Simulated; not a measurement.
How far is this CoSiNi from the hull?

Method: DFT PBE, scalar-relativistic, plane waves, PAW. Settings: cutoff 420 eV, Γ-centred meshes spaced at most about 0.3 Å⁻¹, and about 0.25 Å⁻¹ or finer for metals (2π included), Gaussian smearing. Spin is collinear in cells that carry moments; the others ran without spin or lost their moments.

Energies over the elements count from the elements' standard structures at the same level, with no fitted energy shifts.

Temperature and zero-point effects are left out. The magnetic state reached may not be the lowest.

The competitors are the elements and 16 reference phases of this chemical system (from databases or known types, among them Co2Si, Co3Si, CoSi, CoSi2, CoSi3, CoSi4Ni, CoSiNi, Si2Ni), relaxed at the same level; some compounds that the Crystallography Open Database lists (Si12Ni31) aren't among them, so the margin is a lower bound.

The candidate was reached from: random cell.

```cif
data_structure
_symmetry_space_group_name_H-M 'I4mm'
_symmetry_Int_Tables_number 107
_cell_length_a 2.7153
_cell_length_b 2.7153
_cell_length_c 8.8127
_cell_angle_alpha 90.000
_cell_angle_beta 90.000
_cell_angle_gamma 90.000
_cell_volume 64.98
loop_
_atom_site_label
_atom_site_type_symbol
_atom_site_symmetry_multiplicity
_atom_site_Wyckoff_symbol
_atom_site_fract_x
_atom_site_fract_y
_atom_site_fract_z
_atom_site_occupancy
Co1 Co 2 a 0.50000 0.50000 0.01973 1
Si1 Si 2 a 0.00000 0.00000 0.16686 1
Ni1 Ni 2 a 0.50000 0.50000 0.32246 1
```

Question: Where does it stand against these competitors?

Answer: Not stable. Its formation energy is -0.364 eV/atom. The lowest competing mixture at this composition is this:

```
phase    space group             source  share of atoms  ΔE_f (eV/atom)
Co2Si  Pnma (No. 62)  Materials Project          0.5000          -0.445
SiNi2  Pnma (No. 62)                COD          0.5000          -0.547
```

The mixture lies at -0.496 eV/atom, and the candidate lies at least 132 meV/atom above it. The candidate matches no cell in the subsets of the Crystallography Open Database and the Materials Project at hand. Checks: no imaginary mode at Γ (other wave vectors untested).
